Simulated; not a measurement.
Problem. CaCd₂P₂ in space group P-3m1 (No. 164; Ca on 1a, Cd on 2d, P on 2d) is relaxed with the unnamed program at the PBEsol level (PAW). What lattice parameters of the conventional cell result?

Solution. a = 4.247 Å, c = 6.928 Å.

Problem. Give the free coordinates with the occupied sites.

Solution. In one choice of origin and axes:

| atom | site | symmetry | x | y | z |
|---|---|---|---|---|---|
| Ca | 1a | -3m. | 0.0000 | 0.0000 | 0.0000 |
| Cd | 2d | 3m. | 0.6667 | 0.3333 | 0.3617 |
| P | 2d | 3m. | 0.3333 | 0.6667 | 0.2387 |

Problem. Is it a metal or does it have a gap at this level?

Solution. A gap of 0.88 eV, direct.

The first step of the workflow began from a Materials Project structure, measured or hypothetical; the Crystallography Open Database files this formula in space group No. 164, but the cells were not matched. Whether it is the stable phase at ambient conditions was not checked. Symmetry was held in the PBEsol relaxation; its stability against distortions is not shown here. Spin–orbit coupling is left out wherever it is not named.

Potentials: the later of the program's two PAW sets.
